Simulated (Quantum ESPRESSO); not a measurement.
Field gradients of Mg(BH₄)₂ from a PBE PAW density (pw.x of a modified build of Quantum ESPRESSO, JTH datasets) with the all-electron reconstruction of Petrilli and co-workers. The input of pw.x:

```
&CONTROL
  calculation = 'scf'
  prefix = 'x'
  pseudo_dir = './pseudo'
  outdir = './out'
  tprnfor = .true.
/
&SYSTEM
  ibrav = 0
  nat = 11
  ntyp = 3
  ecutwfc = 60
  ecutrho = 240
  occupations = 'fixed'
  nbnd = 16
/
&ELECTRONS
  conv_thr = 1e-11
/
ATOMIC_SPECIES
Mg 24.305 Mg.GGA_PBE-JTH.UPF
B 10.810 B.GGA_PBE-JTH.UPF
H 1.008 H.GGA_PBE-JTH.UPF
CELL_PARAMETERS angstrom
    4.277020011910     0.000000000000     0.000000000000
   -2.138510005955     3.704007982809     0.000000000000
    0.000000000000     0.000000000000     5.365880000000
ATOMIC_POSITIONS crystal
Mg     0.000000000000     0.000000000000     0.000000000000
B      0.666666666667     0.333333333333     0.795630000000
B      0.333333333333     0.666666666667     0.204370000000
H      0.370851772410     0.185425886205     0.712171649161
H      0.629148227590     0.814574113795     0.287828350839
H      0.814574113795     0.185425886205     0.712171649161
H      0.185425886205     0.814574113795     0.287828350839
H      0.814574113795     0.629148227590     0.712171649161
H      0.185425886205     0.370851772410     0.287828350839
H      0.666666666667     0.333333333333     0.022960000000
H      0.333333333333     0.666666666667     0.977040000000
K_POINTS automatic
6 6 4 0 0 0
```
The cell was made here from a computed Materials Project entry: H4 and its equivalents moved by 0.04 Å along (0.77, 0.44, 0.46), space group kept. The parent is Mg(BH4)2 in P-3m1; whether this form has been observed was not checked. Stability against distortions was not tested.

Vzz is the sum of three terms, each taken along its main axis: the smooth valence density, the ions (nucleus and frozen core) with the augmentation charges of all other spheres, and the all-electron minus smooth density in the atom's own sphere. The split hangs on the datasets.  Cores are frozen. Against all-electron runs on small test molecules, this scheme's |Vzz| missed by −3 to +1 % on H. Mg had no test against all-electron runs.

| site | smooth valence density | ions and other spheres | own sphere | Vzz (a.u.) |
|---|---|---|---|---|
| Mg (atom 1) | 0.073 | -0.074 | (withheld) | (withheld) |
| H1 (atoms 4, 5, 6, 7, 8, 9) | -0.315 | 0.537 | (withheld) | (withheld) |
| H2 (atoms 10, 11) | -0.187 | 0.359 | (withheld) | (withheld) |

Q: Some entries are withheld; supply them.

A: 
- Mg (atom 1), own sphere: -0.040
- Mg (atom 1), Vzz (a.u.): -0.041
- H1 (atoms 4, 5, 6, 7, 8, 9), own sphere: -0.001
- H1 (atoms 4, 5, 6, 7, 8, 9), Vzz (a.u.): 0.222
- H2 (atoms 10, 11), own sphere: -0.001
- H2 (atoms 10, 11), Vzz (a.u.): 0.171
